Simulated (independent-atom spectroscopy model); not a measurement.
Na₂H₆PtO₆: calculated X-ray and electron spectroscopy data

Density 4.07 g/cm³ (from a cell in the Crystallography Open Database); formula mass 343 g/mol; mass fractions Na 13.4 %, H 1.8 %, Pt 56.9 %, O 28.0 %.

**X-ray optical constants.** Calculated from Henke scattering factors for independent atoms, n = 1 − δ + iβ; rough below about 100 eV and near edges. The attenuation length counts photoabsorption alone, and no critical angle is given where β exceeds 0.3 δ.

```
hν (eV)          δ          β  attenuation length (μm)  critical angle (°)
  91.84  4.185e-02  2.485e-02                   0.0432                   –
    126  2.354e-02  9.136e-03                   0.0857                   –
  392.4  2.684e-03  1.062e-03                    0.237                   –
    621  1.282e-03  6.768e-04                    0.235                   –
  929.7  6.854e-04  2.073e-04                    0.512                   –
 1253.6  3.993e-04  1.008e-04                    0.781                1.62
   6550  1.737e-05  1.222e-06                     12.3               0.338
22162.9  1.540e-06  5.721e-08                     77.8               0.101
```

The total electron density is 1.10 per Å³.

**Photoelectron survey.** Peak areas are calculated for a homogeneous solid (computed cross sections, dipole angular factors, TPP-2M paths, tabulated binding energies of the elements, no chemical shifts). The TPP-2M gap parameter is set to 0, which shortens the paths if the solid is an insulator. At this photon energy non-dipole terms are ignored and TPP-2M is extrapolated. Listed are full shells bound by more than 14 eV, with kinetic energy above 150 eV and area above 1 % of the strongest (a doublet is listed only if both partners pass the cuts on binding and kinetic energy, and then whole if its stronger partner passes 1 %); Auger lines and the 2s levels of N, O and F are left out, and shallow levels are bands in real solids.

Conditions: photon energy 5414.7 eV, 90° between source and analyser.

| binding energy (eV) | assignment | relative intensity |
| --- | --- | --- |
| 51.7 | Pt 5p3/2 | 5.2 |
| 63.5 | Na 2s | 1.6 |
| 65.3 | Pt 5p1/2 | 2.9 |
| 71.2 | Pt 4f7/2 | 4.0 |
| 74.5 | Pt 4f5/2 | 3.2 |
| 101.7 | Pt 5s | 2.9 |
| 314.6 | Pt 4d5/2 | 25.9 |
| 331.6 | Pt 4d3/2 | 19.6 |
| 519.4 | Pt 4p3/2 | 29.1 |
| 532.0 | O 1s | 21.5 |
| 609.1 | Pt 4p1/2 | 15.1 |
| 725.4 | Pt 4s | 12.6 |
| 1070.8 | Na 1s | 23.7 |
| 2122.0 | Pt 3d5/2 | 100.0 |
| 2202.0 | Pt 3d3/2 | 73.0 |
| 2645.0 | Pt 3p3/2 | 76.0 |
| 3027.0 | Pt 3p1/2 | 33.3 |
| 3296.0 | Pt 3s | 22.4 |

**Electron mean free paths.** Computed with TPP-2M (inelastic) and free-atom Dirac partial waves (elastic, transport); the effective attenuation length for overlayers is L = λ(1 − 0.738 ω) with albedo ω = λ/(λ + λ_tr). The TPP-2M gap parameter is set to 0, which shortens the paths if the solid is an insulator. Both formulas are extrapolated above 2 keV.

TPP-2M valence count per formula unit: 54; free-electron plasmon energy 23.0 eV.

| energy (eV) | inelastic λ (nm) | elastic (nm) | transport (nm) | albedo | attenuation length (nm) |
| --- | --- | --- | --- | --- | --- |
| 100 | 0.524 | 0.413 | 0.910 | 0.366 | 0.383 |
| 194 | 0.687 | 0.615 | 1.97 | 0.258 | 0.556 |
| 500 | 1.24 | 1.17 | 5.30 | 0.190 | 1.07 |
| 1000 | 2.06 | 1.84 | 11.1 | 0.156 | 1.82 |
| 1620 | 3.00 | 2.55 | 19.9 | 0.131 | 2.71 |
| 3000 | 4.93 | 3.94 | 44.7 | 0.099 | 4.57 |
| 8000 | 11.2 | 8.02 | 182 | 0.058 | 10.7 |
| 10000 | 13.5 | 9.41 | 252 | 0.051 | 13.0 |

**Core-loss edges.** Simulated for a thin specimen: atoms × partial cross section (first Born approximation, Dirac-Hartree-Slater continuum), single scattering, no white lines or giant resonances. Listed are K, p, d and f edges from 35 to 3200 eV; where a pair is split by more than 0.35 of the window only the lower edge is given, and overlap of windows is ignored.

Conditions: 80 keV beam, collection semi-angle 50 mrad, window 50 eV.

```
edge (eV)  assignment  relative intensity  cross section (b)
       52     Pt O2,3               100.0             156000
       71     Pt N6,7                16.3              25400
      315     Pt N4,5                 2.2               3380
      519       Pt N3                0.58                911
      532         O K                 6.9               1800
     1071        Na K                0.46                363
     2122       Pt M5               0.073                114
     2645       Pt M3               0.026               40.8
```
